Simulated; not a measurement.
Sc6FeTe2:
```
Sc6FeTe2
1.0
    7.71566     0.00000     0.00000
   -3.85783     6.68196     0.00000
    0.00000     0.00000     3.84459
Sc Fe Te
6 1 2
Direct
  0.23601   0.00000   0.50000
  0.76399   0.76399   0.50000
  0.00000   0.23601   0.50000
  0.60984   0.00000   0.00000
  0.39016   0.39016   0.00000
  0.00000   0.60984   0.00000
  0.00000   0.00000   0.00000
  0.33333   0.66667   0.50000
  0.66667   0.33333   0.50000
```
The run started spin-polarised and ended ferrimagnetic.

Relaxed with r²SCAN. Special points in fractions of this cell's reciprocal vectors: Γ (0.000, 0.000, 0.000); M (0.500, 0.000, 0.000); K (0.333, 0.333, 0.000); A (0.000, 0.000, 0.500); L (0.500, 0.000, 0.500); H (0.333, 0.333, 0.500).

**Question.** List the band energies nearest the Fermi level at these points for DFT-r²SCAN with PAW potentials.

**Answer.** In eV from the Fermi level; about four levels below and three above (degenerate sets whole), none deeper than 8.9 eV; points with the same levels are listed once.

```csv
k,below,above
Γ ↑,-2.38 -1.80 -1.80 -1.32,0.05 0.05 0.82
M ↑,-1.60 -0.97 -0.80 -0.76,0.60 0.86 1.04
K ↑,-1.46 -1.46 -1.18 -0.81 -0.81,0.70 0.95 0.95
A ↑,-0.57 -0.57 -0.12 -0.06 -0.06,0.46 0.46 0.71 0.71
L ↑,-0.73 -0.49 -0.18 -0.14,0.02 0.16 0.21
H ↑,-0.94 -0.94 -0.24 -0.24,0.03 0.06 0.06
Γ ↓,-1.11 -1.11 -0.92 -0.92 -0.81,0.27 0.27 0.70
M ↓,-0.92 -0.54 -0.01 0.00,0.57 0.95 1.20
K ↓,-1.32 -1.32 -0.95 -0.95 -0.79,0.10 0.10 0.63
A ↓,-0.66 -0.66 -0.30 -0.03,0.32 0.32 0.63 0.63
L ↓,-0.86 -0.77 -0.35 -0.07,0.33 0.37 0.55
H ↓,-0.81 -0.81 -0.24 -0.17,0.29 0.29 0.65 0.65
```

Space group P-62m. The first step of the workflow began from a Materials Project structure, measured or hypothetical; the Crystallography Open Database copy checked does not list it. Whether it is the stable phase at ambient conditions was not checked. The r²SCAN relaxation kept the symmetry of its start; its stability against distortions is not shown here. Magnetic state: ferrimagnetic, the only order run, not a proven ground state. Other orbital occupations within this spin state were not tried. No Hubbard U is applied. For itinerant 3d metals, meta-GGAs of the SCAN family and hybrids are commonly reported to give too large moments. Point labels follow the cell of the run. Spin–orbit coupling is left out wherever it is not named.

Potentials: the later of the program's two PAW sets.
